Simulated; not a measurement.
**BiSb, settings compared**

Launch command:

```bash
dft run input.yaml --threads 1 --pin off --max-ram 2560MiB --backend cpu --events-out ev --progress --plain --runs-dir out
```

Input:

```yaml
crystal:
  lattice:
    - [3.927379, 0.0, 0.0]
    - [0.0, 3.927379, 0.0]
    - [0.0, 0.0, 3.927379]
  atoms:
    - { symbol: Bi, position: [0.0, 0.0, 0.0] }
    - { symbol: Sb, position: [0.5, 0.5, 0.5] }
  symmetry: { tolerance: 0.0003 }
kpoints:
  mp_grid: { grid: [5, 5, 5], shift: [0, 0, 0] }
magnetization:
  spin_polarized: false
scf:
  occupations: { method: fermi_dirac, width: 0.0375 }
hamiltonian:
  pseudopotentials: { kind: paw }
  xc: r2scan
basis:
  ecutwfc: 500
output:
  forces: true
  stress: true
  eigenvalues: true
```

Origin of the cell: a known structure type with other elements, at an estimated volume, so it need not be a known compound.

Output of this run (shortened):

```
Pseudopotentials: kind: paw
Pseudopotential: Bi, paw, valence charge 15, recommended cutoff 500 eV (meta_gga), Bi.paw
Pseudopotential: Sb, paw, valence charge 15, recommended cutoff 500 eV (meta_gga), Sb.paw
Functional definition: r2SCAN
  exchange = r2scan_x(k0 = k0, k1 = k1, a1 = a1)
  correlation = r2scan_c
Crystal: 2 atoms, lattice volume = 60.577 Å³
Basis set: ecut = 500 eV, 1551 PW (Γ), exchange–correlation on 120×120×120 points (64 copies of the dense FFT grid, shifted against one another)
Bands: 19, of which v1, the nominal top of the filled ones, is band 15 counted from 1 (14 counted from 0)
Symmetry: 48 space group operations
Space group: Pm-3m (ITA 221), of the structure as read, at distance tolerance 1.2e-3 Å
[… 7 lines left out …]
Initial density: superposition of atomic densities (neutral atoms: chi_scale 0, normalization atom), corrected by the library's trained network
Functional: x = r2scan, c = r2scan; τ floored in thin density (d = 2e-4 eV/Å³)
SCF iter   1: F=—  HF=-18909.488788 eV  Δρ=3.94e-3  dr2=4.77e-3  dr2_τ=6.30e-4
SCF iter   2: F=—  HF=-18909.502555 eV  Δρ=2.06e-3  dr2=1.57e-3  dr2_τ=4.94e-5
SCF iter   3: F=—  HF=-18909.504289 eV  Δρ=6.24e-4  dr2=2.23e-4  dr2_τ=6.65e-6
SCF iter   4: F=—  HF=-18909.504542 eV  Δρ=1.85e-4  dr2=1.35e-5  dr2_τ=3.38e-7
SCF iter   5: F=—  HF=-18909.504500 eV  Δρ=6.51e-5  dr2=2.33e-6  dr2_τ=3.65e-8
SCF iter   6: F=-18909.504504 eV  HF=-18909.504504 eV  Δρ=9.97e-6  dr2=9.45e-8  dr2_τ=1.07e-9
SCF 1 converged in 6 iterations: F = -18909.504504 eV  dr2 = 9.45e-8
SCF converged after 6 iterations
Free energy (F): -18909.504504 eV
Harris-Foulkes:  -18909.504504 eV  (|F-HF|=3.34e-8)
Internal energy: -18909.486357 eV  (E = F + TS)
E sigma→0 (E₀):  -18909.495431 eV
Entropy (-TS):   -0.018146 eV (-9.073 meV/atom)
Fermi energy:    10.978321 eV
--- Per-component energies (eV) ---
  E_band       = -265.404468
  E_kinetic    = 505.651602
  E_local      = -2908.816773  (includes V_loc(G=0)·N_el)
  E_nonlocal   = 923.908908
  E_hartree    = 1127.714898
  E_xc         = -267.442233
  E_vxc        = -258.337501  (∫ρ·V_xc dr)
  E_paw        = -15289.671626  (= ΣΔE_a)
  E_vpaw       = -801.053306  (= ΣTr[D̂ρ^β])
  E_aug_tail   = -0.000280  (compensation charges beyond the density's cutoff)
  E_vtau       = 17.826027  (kinetic-family band-sum trace: ∫τ·v_τ [+ j·A + Jᵃ·Aᵃ] dr)
  E_ewald      = -3002.212438
  E_core_change = 1.381584  (= ΣΔE_core)
  E_smearing   = -0.018146  (= −TS)
  Σ components = -18909.504504   (vs F -18909.504504, Δ=0.00e0)
--- Forces (eV/Å), atoms counted from 1 ---
  atom   1  Bi     0.000000     0.000000    -0.000000
  atom   2  Sb     0.000000     0.000000    -0.000000
  max |Σ_I F_I| component: 0.0 eV/Å
--- Stress (GPa, compression-positive) ---
       -1.414942       0.000000      -0.000000
        0.000000      -1.414942       0.000000
       -0.000000       0.000000      -1.414942
  P = ⅓ Tr σ = -1.4149 GPa (-14.149 kbar)
```

The same input was run again with these changes:

1. `scf.lower_state_search` default → full
2. `scf.mixing.algorithm` default → anderson; `scf.mixing.beta` default → 0.5; `accuracy` default → medium
3. `kpoints.mp_grid.grid` [5, 5, 5] → [6, 6, 6]; `scf.initial_density.chi_scale` default → 0.3; `scf.occupations.width` 0.0375 → default; `scf.occupations.method` fermi_dirac → tetrahedron
4. `scf.initial_density.chi_scale` default → 0.1; `kpoints.mp_grid.shift` [0, 0, 0] → [0.5, 0.5, 0.5]

| run | end | SCF iterations | P (GPa) | max force component (eV/Å) | moment (μB) | ΔE(σ→0) (meV/atom) |
| --- | --- | --- | --- | --- | --- | --- |
| base | converged | 6 | -1.41 | 0.000 | – | 0 |
| 1 | converged | 8 | -1.41 | 0.000 | – | 0.00 |
| 2 | converged | 7 | -1.41 | 0.000 | – | 0.00 |
| 3 | converged | 7 | -1.42 | 0.000 | – | -37.59 |
| 4 | converged | 8 | -2.62 | 0.000 | – | 21.49 |

Energies are compared only where functional, datasets, charge and starting cell are the same.

Caveats of the base run: no spin-orbit coupling, though heavy elements are present; the k mesh is coarse if the cell is a metal.

Run 3: forces and stress under tetrahedra may miss the slope of the energy.

The base run ran for 3 s of wall time on 1 CPU thread(s) of a shared host, from the program's own first density.
